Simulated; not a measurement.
# Property card for La2WN4

La2WN4:
```cif
data_La2N4W
_chemical_formula_sum 'La2 W1 N4'
_space_group_name_H-M_alt 'P 1'
_space_group_IT_number 1
_cell_length_a 6.96718
_cell_length_b 6.96718
_cell_length_c 6.96718
_cell_angle_alpha 146.822
_cell_angle_beta 146.822
_cell_angle_gamma 47.627
loop_
_space_group_symop_operation_xyz
  'x, y, z'
loop_
_atom_site_label
_atom_site_type_symbol
_atom_site_fract_x
_atom_site_fract_y
_atom_site_fract_z
_atom_site_occupancy
La1 La 0.35452 0.35452 0.00000 1
La2 La 0.64548 0.64548 0.00000 1
W1 W 0.00000 0.00000 0.00000 1
N1 N 0.16228 0.16228 0.00000 1
N2 N 0.83772 0.83772 0.00000 1
N3 N 0.00000 0.50000 0.50000 1
N4 N 0.50000 0.00000 0.50000 1
```

Space group I4/mmm (No. 139); conventional cell a = 3.9783 Å, b = 3.9783 Å, c = 12.7480 Å, α = 90.00°, β = 90.00°, γ = 90.00°.

Method: DFT-r²SCAN with PAW potentials. The cell and atoms are relaxed at this level. Other levels are named where they apply.

Cell and energy:

```
Property                                                       Value
-----------------------------------------------------  -------------
Volume per atom                                             14.41 Å³
Density                                                   8.52 g/cm³
Formation energy from the elements (no fitted shifts)  -1.33 eV/atom
```

Electronic structure:

```
Property                                                                    Result
------------------------------------  --------------------------------------------
Electronic character                                             metallic (no gap)
Density of states at the Fermi level  0.13 states/eV per atom (mean over ±0.08 eV)
Gap with spin–orbit coupling                                       none (metallic)
```

Magnetism:

```
Property                                           Value
--------------  ----------------------------------------
Magnetic order  non-magnetic (starting moments vanished)
```

Mechanics:

```
Quantity                             Result
----------------------------------  -------
Bulk modulus (Birch–Murnaghan fit)  202 GPa
Pressure derivative B′                  4.5
```

Charges:

```
Quantity                                       Value
-------------  -------------------------------------
Bader charges  La +1.93, W +2.61, N -1.66 to -1.57 e
```

The start of the workflow was typed in or built on a structure type; neither database checked (COD, Materials Project) lists it. Its standing as an ambient phase is unchecked. The cell was relaxed with r²SCAN under the symmetry of its start; its stability against distortions is not shown here. The workflow began spin-polarised and lost its moments. The references are the lowest solids computed at this level, not always the standard phases (solids in place of the gases). Scalar-relativistic: spin–orbit coupling is off unless named, which matters more the heavier the elements.

Potentials: the later of the program's two PAW sets.
